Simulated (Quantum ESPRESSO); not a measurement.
Band energies of AlAs at -0.5 % isotropic strain

```xyz
4
Lattice="3.9844 0.0000 0.0000 -1.9922 3.4506 0.0000 0.0000 0.0000 6.5437" Properties=species:S:1:pos:R:3 pbc="T T T"
Al     0.0000     2.3004     0.0046
Al     1.9922     1.1502     3.2765
As     0.0000     2.3004     2.4558
As     1.9922     1.1502     5.7276
```

norm-conserving PBE (stringent potentials; Quantum ESPRESSO, 104 Ry, no spin-orbit coupling); path ΓMKΓALHA,LM,KH; energies in eV from the valence-band maximum.

```csv
k (1/Å),point,band 22,band 23,band 24,band 25,band 26,band 27,band 28,band 29
0.00,Γ,-0.99,-0.99,-0.12,0.00,0.00,1.82,2.13,4.00
0.23,,-2.04,-1.26,-1.13,-0.28,-0.14,2.62,2.95,3.94
0.57,,-3.89,-3.45,-1.98,-1.17,-0.67,2.12,3.39,4.05
0.80,,-4.56,-3.70,-2.24,-1.94,-0.89,1.78,3.11,3.86
0.91,M,-4.72,-3.60,-2.28,-2.10,-0.92,1.74,3.07,3.83
1.17,,-4.68,-3.61,-2.99,-2.21,-1.83,2.70,3.37,4.71
1.44,K,-4.87,-4.13,-2.68,-2.68,-2.50,2.16,5.93,5.93
1.75,,-4.25,-3.55,-3.22,-1.83,-1.66,2.84,4.55,4.85
1.96,,-3.52,-3.26,-2.26,-1.05,-0.95,3.49,3.86,4.10
2.28,,-1.89,-1.33,-0.91,-0.25,-0.16,2.63,2.88,3.77
2.49,Γ,-0.99,-0.99,-0.12,0.00,0.00,1.82,2.13,4.00
2.85,,-2.56,-0.73,-0.73,-0.35,-0.35,2.28,2.94,4.32
2.97,A,-3.52,-0.55,-0.55,-0.55,-0.55,2.61,2.61,4.58
3.07,,-3.53,-0.76,-0.76,-0.60,-0.60,2.83,2.83,4.46
3.37,,-3.96,-1.98,-1.98,-1.13,-1.13,2.89,2.89,4.72
3.57,,-4.84,-1.99,-1.99,-1.49,-1.49,2.31,2.31,3.88
3.88,L,-5.60,-1.77,-1.77,-1.72,-1.72,1.96,1.96,3.13
4.09,,-5.53,-2.56,-2.56,-1.49,-1.49,2.43,2.43,3.76
4.40,H,-5.42,-3.49,-3.49,-1.33,-1.33,2.73,2.73,4.61
4.58,,-5.36,-3.22,-3.22,-1.42,-1.42,2.78,2.78,4.79
4.84,,-4.71,-2.28,-2.28,-1.77,-1.77,3.26,3.26,4.69
5.02,,-4.04,-1.95,-1.95,-1.47,-1.47,3.59,3.59,4.27
5.28,,-3.55,-1.09,-1.09,-0.70,-0.70,3.16,3.16,4.27
5.45,A,-3.52,-0.55,-0.55,-0.55,-0.55,2.61,2.61,4.58
5.45,L,-5.60,-1.77,-1.77,-1.72,-1.72,1.96,1.96,3.13
5.65,,-5.23,-2.71,-2.06,-1.51,-1.29,1.82,2.00,3.73
5.84,,-4.80,-3.48,-2.25,-1.99,-0.97,1.77,2.73,4.02
5.93,M,-4.72,-3.60,-2.28,-2.10,-0.92,1.74,3.07,3.83
5.93,K,-4.87,-4.13,-2.68,-2.68,-2.50,2.16,5.93,5.93
6.06,,-4.98,-4.09,-2.60,-2.49,-2.49,2.36,5.03,5.03
6.42,H,-5.42,-3.49,-3.49,-1.33,-1.33,2.73,2.73,4.61
```

The PBE gap is indirect, 1.74 eV, from Γ to 20 % of the way from L to M; the smallest direct gap is 1.83 eV.

Spin-orbit splittings are left out.

Geometry strained from the cell relaxed with PBEsol, atoms relaxed again.

This is not the ordinary phase of the substance; no match was found in the copy of COD used, and its stability was not checked.
